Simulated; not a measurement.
The cell whose phonons are given is a generated cell of B: the first start was made by placing the elements on the sites of a structure type, and the end was not matched to a known phase here, so it may be hypothetical.

Phonons of a relaxed structure of B by density-functional perturbation theory (low response-accuracy setting, no LO–TO term) at Γ and zone-boundary points with q components 0 or ½ of the primitive reciprocal vectors. Calculation: r2SCAN (plane waves to 500 eV, PAW, scalar-relativistic). Γ-centred k-mesh 28×28×22, Fermi–Dirac smearing 0.05 eV. The values are rounded to 5 cm⁻¹; in metals and narrow-gap cells they move by 10 % and more with mesh and smearing.

```
B
1.0
    1.04213    -1.46270     0.00000
    1.04213     1.46270     0.00000
    0.00000     0.00000     2.16393
B
1
Direct
  0.00000   0.00000   0.50000
```

Space group Cmmm (No. 65).

Question: Is this structure dynamically stable at those wavevectors?

Answer: It is dynamically unstable: imaginary modes at S (½, 0, 0) (435i cm⁻¹), Z (0, 0, ½) (240i cm⁻¹).

Question: Give the phonon wavenumbers.

Answer: 
| q | wavenumbers (cm⁻¹; i marks imaginary) |
|---|---|
| Γ | 0 (×3) |
| S (½, 0, 0) | 435i, 270, 815 |
| Y (½, ½, 0) | 250, 365, 955 |
| Z (0, 0, ½) | 240i, 65, 365 |

Question: The atoms are displaced along the most unstable mode at S (½, 0, 0) (largest move 0.15 Å) and cell and atoms are relaxed. What results?

Answer: The pattern moves B by 1.00 (largest amplitude of each element, relative to the largest of all) and lowers the symmetry to P2/m (No. 10) in a cell of 2 atoms. On relaxation it does not go back: it reaches Cmmm (No. 65), 0.38 eV/atom below the parent; volume +21.4 %.

Space group Cmmm (No. 65); a = 2.209 Å, b = 5.835 Å, c = 2.484 Å, α = β = γ = 90.00°

```tsv
atom	site	symmetry	x	y	z
B	4j	m2m	0.5000	0.3605	0.5000
```
(The calculation used a cell of 2 atoms; values per cell refer to that cell.)

Question: The atoms are displaced along the most unstable mode at Z (0, 0, ½) (largest move 0.15 Å) and cell and atoms are relaxed. What results?

Answer: The pattern moves B by 1.00 (largest amplitude of each element, relative to the largest of all) and lowers the symmetry to Cmmm (No. 65) in a cell of 2 atoms. On relaxation it does not go back: it reaches P6/mmm (No. 191), 0.16 eV/atom below the parent; volume +18.8 %.

B is modelled in the hexagonal space group P6/mmm (No. 191), Pearson symbol hP2. Lattice parameters: a = b = 1.8463 Å, c = 5.3118 Å, α = β = 90.00°, γ = 120.00°. B on 2e sees 7 B at 1.794–1.846 Å. (Neighbours: up to the widest gap in distance over summed covalent radii, below 1.35, at either atom.)

No spin polarisation in the result.
